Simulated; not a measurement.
A plane-wave DFT run (scalar-relativistic PAW potentials unless the input names others): input and command.

```yaml
crystal:
  lattice:
    - [-3.8955528143, 3.8955528143, 0.0]
    - [-3.8955528143, 0.0, 3.8955528143]
    - [0.0, 3.8955528143, 3.8955528143]
  atoms:
    - { symbol: Ir, position: [0.0, 0.0, 0.0] }
    - { symbol: Ir, position: [0.5, 0.0, 0.0] }
    - { symbol: Ir, position: [0.0, 0.5, 0.0] }
    - { symbol: Pt, position: [0.0, 0.0, 0.5] }
    - { symbol: Pt, position: [0.5, 0.5, 0.0] }
    - { symbol: Ir, position: [0.5, 0.0, 0.5] }
    - { symbol: Ir, position: [0.0, 0.5, 0.5] }
    - { symbol: Ir, position: [0.5, 0.5, 0.5] }
basis:
  ecutwfc: 420
kpoints:
  mp_grid: { grid: [8, 8, 8] }
hamiltonian:
  xc: lda+u
scf:
  occupations: { method: gaussian, width: 0.1 }
  max_iter: 80
output:
  forces: true
  eigenvalues: true
  stress: true
```

```bash
dft run input.yaml --threads 1 --pin off --max-ram 2560MiB --backend cpu --events-out ev --progress --plain --runs-dir out
```

Q: What is wrong with this input?

A: The program refuses it, because of an unknown functional (hamiltonian.xc: "pbe" → "lda+u"). With the sound run's settings it is accepted.

Abridged log:
```
Error: YAML parse error: error: line 20 column 7: hamiltonian.xc: unknown variant `lda+u`, expected one of `lda`, `lda-pw`, `pw92`, `pbe`, `pbesol`, `rpbe`, `revpbe`, `blyp`, `pbe0`, `revpbe0`, `b3lyp`, `b3lyp5`, `hse06`, `wpbeh`, `hiss`, `lc_wpbe`, `cam_b3lyp`, `hf`, `r2scan`, `r2scanh`, `r2scan0`, `r2scan50`
  --> <input>:20:7
   |
18 |   mp_grid: { grid: [8, 8, 8] }
19 | hamiltonian:
20 |   xc: lda+u
   |       ^ hamiltonian.xc: unknown variant `lda+u`, expected one of `lda`, `lda-pw`, `pw92`, `pbe`, `pbesol`, `rpbe`, `revpbe`, `blyp`, `pbe0`, `revpbe0`, `b3lyp`, `b3lyp5`, `hse06`, `wpbeh`, `hiss`, `lc_wpbe`, `cam_b3lyp`, `hf`, `r2scan`, `r2scanh`, `r2scan0`, `r2scan50`
21 | scf:
22 |   occupations: { method: gaussian, width: 0.1 }
   |
```